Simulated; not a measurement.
Relaxed-ion elastic tensor of LaN (rock salt, space group No. 225) in GPa (Voigt order), r²SCAN in a plane-wave PAW code; density 6.80 g/cm³, 18.66 Å³ per atom.

```
 223  86.2  86.2   0.0   0.0   0.0
86.2   223  86.2   0.0   0.0   0.0
86.2  86.2   223   0.0   0.0   0.0
 0.0   0.0   0.0  74.4   0.0   0.0
 0.0   0.0   0.0   0.0  74.4   0.0
 0.0   0.0   0.0   0.0   0.0  74.4
```

Q: Is the crystal mechanically stable?

A: Yes: the smallest eigenvalue of C is 74.4 GPa.

Q: Work out the Voigt, Reuss and Hill averages.

A: K_V = 132, K_R = 132, K_H = 132; G_V = 72.0, G_R = 71.9, G_H = 71.9 GPa.

Q: Give Young's modulus, Poisson's ratio, Pugh's ratio and the universal anisotropy index.

A: E = 9KG/(3K + G) = 183 GPa; ν = 0.27; K/G = 1.83 (near the Pugh limit of 1.75, no verdict); A_U = 5G_V/G_R + K_V/K_R − 6 = 0.01.

Q: Estimate the sound speeds and the Debye temperature.

A: v_l = √((K + 4G/3)/ρ) = 5790 m/s, v_t = √(G/ρ) = 3250 m/s, mean 3620 m/s; Θ = (h/k)(3n/4πV)^(1/3) v_m = 406 K.

Q: Give the Zener ratio and Young's modulus along [100], [110] and [111].

A: A = 2C44/(C11 − C12) = 1.09; 1/E = S11 − 2(S11 − S12 − S44/2)Γ with Γ = 0, 1/4, 1/3 gives 175, 184, 188 GPa.

Space group Fm-3m (rock salt). The start of the workflow was typed in or built on a structure type; the Crystallography Open Database files this formula in space group No. 225, but the cells were not matched. Whether it is the stable phase at ambient conditions was not checked. The r²SCAN relaxation kept the symmetry of its start; its stability against distortions is not shown here. Scalar-relativistic: spin–orbit coupling is off unless named, which matters more the heavier the elements.

Potentials: the earlier of the program's two PAW sets.
